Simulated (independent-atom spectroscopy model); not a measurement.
Electron backscattering and penetration of Nd₂Ge₅Ir₃

Material: Nd₂Ge₅Ir₃, density 10.788 g/cm³ (from a DFT-relaxed cell). Monte Carlo simulation with 6000 electron tracks, free-atom Dirac elastic cross sections and the Joy-Luo stopping power; no straggling, secondaries or channelling.

Beam tilt 0° from the normal.

```
beam (keV)  backscatter coefficient  mean exit energy / beam energy  depth holding 99 % of tracks (nm)  median deposition depth (nm)  radius holding 90 % of exits (nm)
         7                     0.40                            0.74                                180                            52                                 89
        10                     0.41                            0.75                                310                            89                                160
        30                     0.43                            0.76                               1700                           500                                910
```

Run: 1.4 s of CPU time on 1 thread of Intel(R) Xeon(R) Processor @ 2.60GHz (shared host), peak memory 0.87 GiB.
